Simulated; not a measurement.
Relaxed-ion elastic tensor of V₃Si (A15 (Cr3Si type), Pm-3n) in GPa (Voigt order), the unnamed program at the r²SCAN level (PAW); density 5.87 g/cm³, 12.79 Å³ per atom.

|  | 1 | 2 | 3 | 4 | 5 | 6 |
|---|---|---|---|---|---|---|
| 1 | 308 | 155 | 155 | 0.0 | 0.0 | 0.0 |
| 2 | 155 | 308 | 155 | 0.0 | 0.0 | 0.0 |
| 3 | 155 | 155 | 308 | 0.0 | 0.0 | 0.0 |
| 4 | 0.0 | 0.0 | 0.0 | 79.8 | 0.0 | 0.0 |
| 5 | 0.0 | 0.0 | 0.0 | 0.0 | 79.8 | 0.0 |
| 6 | 0.0 | 0.0 | 0.0 | 0.0 | 0.0 | 79.8 |

Question: Is the crystal mechanically stable?

Answer: Yes: the smallest eigenvalue of C is 79.8 GPa.

Question: Work out the Voigt, Reuss and Hill averages.

Answer: K_V = 206, K_R = 206, K_H = 206; G_V = 78.5, G_R = 78.5, G_H = 78.5 GPa.

Question: Give Young's modulus, Poisson's ratio, Pugh's ratio and the universal anisotropy index.

Answer: E = 9KG/(3K + G) = 209 GPa; ν = 0.33; K/G = 2.62 (ductile by the Pugh limit of 1.75); A_U = 5G_V/G_R + K_V/K_R − 6 = 0.00.

Question: Estimate the sound speeds and the Debye temperature.

Answer: v_l = √((K + 4G/3)/ρ) = 7270 m/s, v_t = √(G/ρ) = 3660 m/s, mean 4100 m/s; Θ = (h/k)(3n/4πV)^(1/3) v_m = 522 K.

Question: Give the Zener ratio and Young's modulus along [100], [110] and [111].

Answer: A = 2C44/(C11 − C12) = 1.04; 1/E = S11 − 2(S11 − S12 − S44/2)Γ with Γ = 0, 1/4, 1/3 gives 205, 210, 212 GPa.

Question: Solve the Christoffel equation for the three sound speeds along [100], [110], [111].

Answer: Eigenvalues of C_ijkl n_j n_l equal ρv². In km/s, slowest first: [100] 3.69, 3.69, 7.24; [110] 3.61, 3.69, 7.28; [111] 3.64, 3.64, 7.29.

Symmetry was held in the r²SCAN relaxation. Spin order of the final state: ferromagnetic, the only order run, not a proven ground state. Other orbital occupations within this spin state were not tried. As this level gives no gap, shear constants depend on the k-mesh and smearing (Fermi–Dirac, 0.1 eV here).

Potentials: the later of the program's two PAW sets.
